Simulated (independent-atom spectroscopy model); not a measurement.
# Data sheet for SrFeO₃ from an independent-atom model

Density 5.664 g/cm³ (from a DFT-relaxed cell); formula mass 191 g/mol; mass fractions Sr 45.8 %, Fe 29.2 %, O 25.1 %.

**Photoelectron survey.** Simulated without chemical shifts from Dirac-Slater cross sections, dipole angular factors and TPP-2M paths; analyser transmission is flat. The TPP-2M gap parameter is set to 0, which shortens the paths if the solid is an insulator. Listed are full shells bound by more than 14 eV, with kinetic energy above 150 eV and area above 1 % of the strongest (a doublet is listed only if both partners pass the cuts on binding and kinetic energy, and then whole if its stronger partner passes 1 %); Auger lines and the 2s levels of N, O and F are left out, and shallow levels are bands in real solids.

Conditions: photon energy 1486.7 eV, 60° between source and analyser.

Peaks as binding energy (eV) (assignment, relative intensity): 20.1 (Sr 4p3/2, 7.9), 21.6 (Sr 4p1/2, 4.1), 38.9 (Sr 4s, 4.6), 52.7 (Fe 3p, 24.9), 91.3 (Fe 3s, 11.3), 134.2 (Sr 3d5/2, 42.0), 136.0 (Sr 3d3/2, 28.9), 270.0 (Sr 3p3/2, 58.9), 280.3 (Sr 3p1/2, 30.1), 358.7 (Sr 3s, 24.5), 532.0 (O 1s, 99.8), 706.8 (Fe 2p3/2, 100.0), 719.9 (Fe 2p1/2, 51.1), 844.6 (Fe 2s, 39.2).

**X-ray optical constants.** With n = 1 − δ + iβ, δ and β are computed by summing Henke factors over the formula unit; they are rough near edges. The attenuation length counts photoabsorption alone, and no critical angle is given where β exceeds 0.3 δ.

| hν (eV) | δ | β | attenuation length (μm) | critical angle (°) |
| --- | --- | --- | --- | --- |
| 199 | 1.169e-02 | 7.388e-03 | 0.0671 | – |
| 228 | 9.659e-03 | 6.051e-03 | 0.0715 | – |
| 418 | 4.011e-03 | 1.615e-03 | 0.146 | – |
| 524.9 | 2.389e-03 | 8.291e-04 | 0.227 | – |
| 599 | 2.039e-03 | 9.287e-04 | 0.177 | – |
| 676.8 | 1.588e-03 | 6.236e-04 | 0.234 | – |
| 1740 | 3.168e-04 | 4.379e-05 | 1.29 | 1.44 |
| 4510.8 | 5.292e-05 | 3.847e-06 | 5.69 | 0.589 |
| 17479.3 | 3.491e-06 | 1.680e-07 | 33.6 | 0.151 |

The total electron density is 1.57 per Å³.

**Electron-excited X-ray lines.** Calculated thin-foil intensities (RBEB ionisation, xraylib yields and rates) for an ideal detector. Only a fixed set of main lines is modelled (Kα, Kβ; from Sc Lℓ, Lη, Lα, Lβ1-4,6,15, Lγ1-3; from Gd Mα and Mβ, which are rough), and Siegbahn partners within 80 eV are merged at their weighted mean. Lines under 0.5 % are left out.

Conditions: 200 keV beam, spectrum up to 10 keV.

```tsv
energy (keV)	assignment	relative intensity
0.525	O Kα1,2	100.0
0.615	Fe Lℓ	5.2
0.628	Fe Lη	1.4
0.704	Fe Lα1,2	48.5
0.718	Fe Lβ1	13.8
0.792	Fe Lβ3,4	2.8
1.582	Sr Lℓ	2.7
1.649	Sr Lη	1.0
1.806	Sr Lα1,2	68.0
1.872	Sr Lβ1	29.2
1.943	Sr Lβ3,4	4.0
2.196	Sr Lγ2,3	0.51
6.400	Fe Kα1,2	66.0
7.058	Fe Kβ1,3	8.9
```

**Photon attenuation.** Mixture-rule values, computed from tabulated elemental coefficients (Elam et al. 2002): photoabsorption, coherent and incoherent scattering.

```tsv
hν (keV)	μ/ρ (cm²/g)	half-value layer (mm)	photo (%)	coherent (%)	incoherent (%)
5	238.5	0.00513	98.9	1.0	0.0
10	79.99	0.0153	98.2	1.7	0.1
16.4	61.84	0.0198	98.6	1.2	0.2
50	3.052	0.401	91.0	4.6	4.4
59.54	1.909	0.641	87.5	5.5	7.0
122.1	0.3513	3.48	56.3	8.4	35.3
300	0.1159	10.6	12.0	4.7	83.3
449	0.09018	13.6	5.1	2.7	92.2
511	0.08409	14.6	3.9	2.3	93.8
637	0.07500	16.3	2.5	1.7	95.8
```
